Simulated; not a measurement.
Polymorphs of HfN, each relaxed with DFT-PBEsol with PAW potentials:

A: rock salt (Fm-3m)
a = b = c = 4.5018 Å, α = β = γ = 90.00°

```csv
atom,site,symmetry,x,y,z
Hf,4a,m-3m,0.0000,0.0000,0.0000
N,4b,m-3m,0.5000,0.5000,0.5000
```

B: I4_1md
a = b = 2.956 Å, c = 10.734 Å, α = β = γ = 90.00°

```csv
atom,site,symmetry,x,y,z
Hf,4a,2mm.,0.0000,0.0000,0.7541
N,4a,2mm.,0.0000,0.0000,0.1619
```

Task: Order them by energy per atom at 0 K (lowest first) at the level PBEsol.

Result: A (+0 meV/atom), B (+421 meV/atom)

Constructed cells (a structure type filled with these elements, in neither database checked): B. Not the usual ambient phase: B. All cells were relaxed under the symmetry of their starts (and spin orders); stability against distortions was not tested throughout. Rows with no word on spin ran without spin polarisation. Spin–orbit coupling is left out wherever it is not named.

Energies hold the estimated change up to a 700 eV cutoff; steps of a few meV lie near the error of the meshes.

Potentials: the earlier of the program's two PAW sets. The files were generated under PBE; for other functionals the program regenerates the frozen cores, and for LDA and PBEsol the local potential too.
